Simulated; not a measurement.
Computed with an electronic-structure code (plane waves, PAW, 600 eV cutoff): r²SCAN, scalar-relativistic, no spin polarisation, Γ-centred 6×6×6 mesh, 0.05 eV Gaussian smearing. The datasets are the program's generated set soft_2.

A crystal of composition XP, relaxed at this level of theory, gives this pattern between 10° and 80°.

Cu Kα1 powder pattern (kinematic, no thermal factors).
```json
{"2θ (°)": "22.38", "relative intensity": "100"}
{"2θ (°)": "25.89", "relative intensity": "37"}
{"2θ (°)": "36.95", "relative intensity": "55"}
{"2θ (°)": "43.62", "relative intensity": "55"}
{"2θ (°)": "45.67", "relative intensity": "12"}
{"2θ (°)": "53.24", "relative intensity": "10"}
{"2θ (°)": "58.46", "relative intensity": "24"}
{"2θ (°)": "60.13", "relative intensity": "16"}
{"2θ (°)": "66.57", "relative intensity": "20"}
{"2θ (°)": "71.20", "relative intensity": "18"}
{"2θ (°)": "78.65", "relative intensity": "7"}
```

Problem. Which lattice and cell does the pattern come from?

Solution. Cubic, space group F-43m (No. 216), a = 6.876 Å, b = 6.876 Å, c = 6.876 Å, α = 90.00°, β = 90.00°, γ = 90.00°. The line positions fix the lattice at most, not the space group, and lines under 1 % of the strongest aren't listed; this is the group of the computed cell.

The calculation on XP, where X is one element, gave:

- Band gap: 1.67 eV
- Smallest direct gap: 1.79 eV
- Bader charges: X 1.85; P -1.85 e
- f electrons (orthogonalised atomic orbitals): X 0.36
- Formation energy from the elements (0 K, uncorrected): -1.29 eV/atom
- Bulk modulus (Birch–Murnaghan): 44 GPa
- Pressure derivative B0′: 3.7
- Shear modulus (Hill): 5.6 GPa
- Young's modulus: 16.0 GPa
- Poisson's ratio: 0.44
- Elastically stable: yes

Sites: X on 4a, P on 4d.

Problem. Which element is X?
A. Ac
B. Fr
C. Th
D. Pa

Solution. A. X is Ac, so the compound is AcP.

The start was a prototype's sites filled with these elements, not a measured cell.

Semilocal functionals underestimate band gaps, commonly by a third or more. Spin–orbit coupling, which matters for such heavy elements, is left out.

Wall-clock times with 2 atoms in the input, where recorded: r2SCAN single point (6 runs), 4.3 to 24 s each; r2SCAN elastic-constant run, 73 s. They ran on 2 threads of Arm Neoverse V2. Launch command: `dft run input.yaml --threads 2 --pin off --max-ram 3072MiB --backend cpu --events-out ev --progress --plain --runs-dir out`. The times give a sense of scale, and aren't a controlled comparison. The hosts were shared, and the program was a development build.
